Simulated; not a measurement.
An input:

Input:
```yaml
crystal:
  lattice:
    - [-2.1115038854, 2.1115038854, 7.7075709074]
    - [2.1115038854, -2.1115038854, 7.7075709074]
    - [2.1115038854, 2.1115038854, -7.7075709074]
  atoms:
    - { symbol: Ba, position: [0.3732531676, 0.3732531676, 0.0] }
    - { symbol: Ba, position: [0.6267468324, 0.6267468324, 0.0] }
    - { symbol: Hg, position: [0.0, 0.0, 0.0] }
kpoints:
  mp_grid: { grid: [14, 14, 14] }
hamiltonian:
  xc: r2scan
  pseudopotentials: { kind: paw }
scf:
  occupations: { method: gaussian, width: 0.1 }
relax:
  f_tol: 0.01
  max_steps: 60
  cell: { stress_tol: 0.004 }
output: { eigenvalues: true }
```

Problem. How many symmetry operations and irreducible k-points will the run report?

Solution. 16 operations, 244 of 2744 k-points.

Problem. With a cutoff of 500 eV, how many plane waves at Γ?

Solution. 3517.

It took roughly 4 core-minutes on shared server cores.

Space group I4/mmm (MoSi2 or CaC2 type). The first step of the workflow began from a Materials Project structure, measured or hypothetical; the Crystallography Open Database files this formula in space group No. 139, but the cells were not matched. Whether it is the stable phase at ambient conditions was not checked. Symmetry was held in the r²SCAN relaxation; whether a distortion lowers the energy is not shown. Scalar-relativistic: spin–orbit coupling is off unless named, which matters more the heavier the elements.

Potentials: the later of the program's two PAW sets.

The program is a plane-wave DFT code.
